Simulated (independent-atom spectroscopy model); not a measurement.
Model calculation of the refractive index n = 1 − δ + i β from Henke atomic scattering factors, independent atoms; the tables cover 30 eV to 30 keV.

The intended calculation: KTeF₅, density 3.648 g/cm³, photon energy 4510.8 eV.

Problem. The run returned δ = 2.952e-02 and β = 4.152e-03. What was wrong with the input?

Solution. The density was typed in kg/m³, 1000 times too large, and δ and β scale with it. The sound input gives δ = 2.952e-05 and β = 4.152e-06. The typed input was:

```yaml
formula: KTeF5
density: 3648   # g/cm3
photon_energy: 4510.8   # eV
```
